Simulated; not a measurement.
Relaxed candidate structures of SnO₂:

A. Pa-3 (No. 205), cP12; a = 5.101 Å, b = 5.101 Å, c = 5.101 Å, α = 90.00°, β = 90.00°, γ = 90.00°; Sn 4a (0.000, 0.000, 0.000); O 8c (0.340, 0.340, 0.340)

B. Pbcn (No. 60), oP12; a = 4.732 Å, b = 5.744 Å, c = 5.238 Å, α = 90.00°, β = 90.00°, γ = 90.00°; Sn 4c (0.000, 0.165, 0.750); O 8d (0.230, 0.108, 0.421)

C. P6₂22 (No. 180), hP9, AFLOW prototype A2B_hP9_180_j_c (C8, as in SiO2); a = b = 5.9894 Å, c = 6.5842 Å, α = β = 90.00°, γ = 120.00°; Sn 3c (0.500, 0.000, 0.000); O 6j (0.402, 0.201, 0.167)

D. P6₃/mmc (No. 194), hP12, AFLOW prototype A2B_hP12_194_cg_f (C10, as in SiO2); a = b = 6.243 Å, c = 10.190 Å, α = β = 90.00°, γ = 120.00°; Sn 4f (0.333, 0.667, 0.062); O 2c (0.333, 0.667, 0.250); O 6g (0.500, 0.500, 0.500)

E. C2/m (No. 12), mS18; a = 10.3734 Å, b = 3.7489 Å, c = 6.6191 Å, α = γ = 90.00°, β = 117.03°; Sn 2d (0.000, 0.500, 0.500); Sn 4i (0.177, 0.500, 0.129); O 4i (0.216, 0.000, 0.092); O 4i (0.135, 0.000, 0.579); O 4i (0.008, 0.500, 0.200)

Problem. Rank these by energy per atom (lowest first), as r2SCAN (plane waves to 500 eV, PAW, scalar-relativistic) gives it.

Solution. B (reference), A (+0.082 eV/atom), E (+0.182 eV/atom), C (+0.492 eV/atom), D (+0.533 eV/atom)

Problem. Give each candidate's band gap.

Solution. No candidate is metallic. A: 1.61 eV (no spin-orbit coupling); B: 2.07 eV (no spin-orbit coupling); C: 2.62 eV (no spin-orbit coupling); D: 2.42 eV (no spin-orbit coupling); E: 1.44 eV (no spin-orbit coupling).

The lowest structure calculated, P4₂/mnm, tP6, rutile type, is not among these; it lies 0.02 eV/atom below the lowest of them. Probably no minimum, since a slightly shaken restart fell lower: P6₂22, hP9, AFLOW prototype A2B_hP9_180_j_c (C8, as in SiO2) (by 0.31 eV/atom, to C2/m).  7 generated cells of layers, chains or molecules, poorly bound without dispersion, are left out. Each run could gain symmetry but not lose that of its start, so entries can be saddle points. All of these are generated cells (placed on structure types, drawn at random, substituted or restacked) that were not matched to a known phase here. Energies are at zero temperature and pressure, without zero-point motion. No spin polarisation in the result. Gaps of cells over 8 atoms come from the SCF mesh and high-symmetry points alone.
